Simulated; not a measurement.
Is this KHgF₂ stable against decomposition?

The calculation used DFT PBE, scalar-relativistic, plane waves, PAW. All cells share a 420 eV cutoff and Γ-centred k meshes spaced at most about 0.3 Å⁻¹ (about 0.25 or finer for metals, 2π included). No spin polarisation.

Energies over the elements count from the elements' standard structures at the same level (F₂ as a molecule), with no fitted energy shifts. The references include crystalline Hg.

These are static total energies at zero pressure. Weakly bound directions are ill-defined at this level, which has no dispersion term (HgF I4/mmm). Spin–orbit coupling, which can matter for Hg, is left out. In KHgF2 P3m1 an odd number of electrons in the primitive cell allows no gap without spin; a larger cell or a magnetic state could open one. A magnetic state wasn't ruled out in cells without spin, among them KHgF2 P3m1.

The competitors are the elements and 17 reference phases of this chemical system (from databases or known types, among them Hg3F, HgF, HgF2, HgF3, K2Hg7, K3Hg, K3Hg11, K5Hg7), relaxed at the same level; some compounds that the Crystallography Open Database lists (KF5) aren't among them, so the margin is a lower bound.

The candidate was reached from: K between sheets of the AgF2 type, stage 1, changed on relaxing.

```xyz
4
Lattice="3.7723 0.0000 0.0000 -1.8862 3.2669 0.0000 0.0000 0.0000 6.8465" Properties=species:S:1:pos:R:3 pbc="T T T"
K     0.0000    0.0000    1.6729
Hg    0.0000    2.1779    4.8489
F     0.0000    2.1779    0.3225
F     1.8862    1.0890    3.4127
```

**Question.** Into what would it decompose?

**Answer.** Its formation energy is -1.763 eV/atom. The lowest competing mixture at this composition is this:

| phase | space group | source | share of atoms | ΔE_f (eV/atom) |
| --- | --- | --- | --- | --- |
| HgF | I4/mmm (No. 139) | COD | 0.5000 | -1.206 |
| KF | Fm-3m (No. 225) | COD | 0.5000 | -2.713 |

The mixture lies at -1.960 eV/atom, and the candidate lies at least 197 meV/atom above it. The candidate matches no cell in the subsets of the Crystallography Open Database and the Materials Project at hand. Whether it is a true minimum wasn't tested by phonons.
